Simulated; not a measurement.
VAg$_{3}$O$_{4}$:
```
VAg3O4
1.0
   -2.46271     2.46271     4.85896
    2.46271    -2.46271     4.85896
    2.46271     2.46271    -4.85896
V Ag O
1 3 4
Direct
  0.00000   0.00000   0.00000
  0.75000   0.25000   0.50000
  0.25000   0.75000   0.50000
  0.50000   0.50000   0.00000
  0.69490   0.10048   0.00000
  0.89952   0.89952   0.59442
  0.10048   0.69490   0.00000
  0.30510   0.30510   0.40558
```

Relaxed with PBEsol.

Problem. Give charges and volumes of the independent atoms from Bader basins, plane-wave PAW PBEsol.

Solution. 

```json
[
 {"atom": "V1", "Bader charge (e)": "+2.10", "Bader volume (Å³)": "7.8"},
 {"atom": "Ag2", "Bader charge (e)": "+0.65", "Bader volume (Å³)": "19.5"},
 {"atom": "Ag4", "Bader charge (e)": "+0.65", "Bader volume (Å³)": "19.6"},
 {"atom": "O5", "Bader charge (e)": "-1.01", "Bader volume (Å³)": "12.9"}
]
```

Space group I-42m. The first step of the workflow began from a Materials Project structure, measured or hypothetical; the Crystallography Open Database files this formula in space group No. 121, but the cells were not matched. Its standing as an ambient phase is unchecked. The cell was relaxed with PBEsol under the symmetry of its start; whether a distortion lowers the energy is not shown. No spin polarisation was allowed. No Hubbard U is applied.

Potentials: the later of the program's two PAW sets.
